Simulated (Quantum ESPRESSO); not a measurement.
Field gradients of SrZrO₃ from a PBE PAW density (pw.x of a modified build of Quantum ESPRESSO, JTH datasets) with the all-electron reconstruction of Petrilli and co-workers, 22.5 Ha, k-mesh 6×6×6 through Γ:

```xyz
10
Lattice="-2.8848 2.8848 4.1843 2.8848 -2.8848 4.1843 2.8848 2.8848 -4.1843" Properties=species:S:1:pos:R:3 pbc="T T T"
Sr     0.0000     2.8848     2.0921
Sr     2.8848     0.0000     2.0921
Zr     0.0000     0.0000     0.0000
Zr     0.0000     0.0000     4.1843
O      3.9913     1.1064     0.0000
O     -1.1064     1.7784     4.1843
O      1.7784     1.1064     4.1843
O      1.1064     1.7784     0.0000
O      0.0000     0.0000     2.0921
O      0.0000     0.0000     6.2764
```
The geometry is a computed Materials Project entry, not a measured one. It is SrZrO3 in I4/mcm; whether this form has been observed was not checked. Stability against distortions was not tested. The run has no spin polarisation.

Vzz is the sum of three terms, each taken along its main axis: the smooth valence density, the ions (nucleus and frozen core) with the augmentation charges of all other spheres, and the all-electron minus smooth density in the atom's own sphere. The split hangs on the datasets.  Cores are frozen. Against all-electron runs on small test molecules, this scheme's |Vzz| missed by −2 to +6 % on O. Sr had no test against all-electron runs.

```csv
site,smooth valence density,ions and other spheres,own sphere,Vzz (a.u.)
"Sr (atoms 1, 2)",-0.061,0.051,[?],[?]
"O1 (atoms 5, 6, 7, 8)",0.292,-0.271,[?],[?]
"O2 (atoms 9, 10)",-0.625,0.594,[?],[?]
```

Q: Fill in the missing entries.

A: 
- Sr (atoms 1, 2), own sphere: -0.707
- Sr (atoms 1, 2), Vzz (a.u.): -0.717
- O1 (atoms 5, 6, 7, 8), own sphere: 0.108
- O1 (atoms 5, 6, 7, 8), Vzz (a.u.): 0.129
- O2 (atoms 9, 10), own sphere: -0.182
- O2 (atoms 9, 10), Vzz (a.u.): -0.213
